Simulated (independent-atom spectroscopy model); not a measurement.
X-ray reflectivity of Rh / GaN

Simulated: specular X-ray reflectivity by Parratt recursion with Névot-Croce roughness and Henke factors; no beam divergence or background; θ is the grazing angle of incidence, not 2θ. Photon energy 10000 eV; layers from the top.

```csv
layer,density (g/cm³),thickness (nm),roughness of its top (nm)
Rh,12.32,32.1,0.24
GaN,6.15,substrate,0.14
```

(θ (°), log₁₀ R): (0.070, -0.01), (0.090, -0.01), (0.110, -0.01), (0.130, -0.02), (0.150, -0.02), (0.170, -0.02), (0.190, -0.03), (0.210, -0.03), (0.230, -0.04), (0.250, -0.04), (0.270, -0.05), (0.290, -0.06), (0.310, -0.07), (0.330, -0.08), (0.350, -0.11), (0.370, -0.17), (0.390, -0.41), (0.410, -0.59), (0.430, -0.87), (0.450, -1.14), (0.470, -0.96), (0.490, -1.26), (0.510, -1.70), (0.530, -1.37), (0.550, -1.35), (0.570, -1.74), (0.590, -2.10), (0.610, -1.72), (0.630, -1.63), (0.650, -1.90), (0.670, -2.44), (0.690, -2.18), (0.710, -1.92), (0.730, -1.98), (0.750, -2.38), (0.770, -2.77), (0.790, -2.34), (0.810, -2.15), (0.830, -2.27), (0.850, -2.72), (0.870, -3.01), (0.890, -2.55), (0.910, -2.38), (0.930, -2.50), (0.950, -2.95), (0.970, -3.27), (0.990, -2.79), (1.010, -2.59), (1.030, -2.68), (1.050, -3.09), (1.070, -3.53), (1.090, -3.04), (1.110, -2.79), (1.130, -2.83), (1.150, -3.18), (1.170, -3.74), (1.190, -3.33), (1.210, -3.00), (1.230, -2.97), (1.250, -3.24)

The reflectivity stays below one half from 0.39° on. Away from its ends the grid shows 9 minima deeper than 0.02 in log₁₀ R, and log₁₀ R is -3.2 at 1.25°.
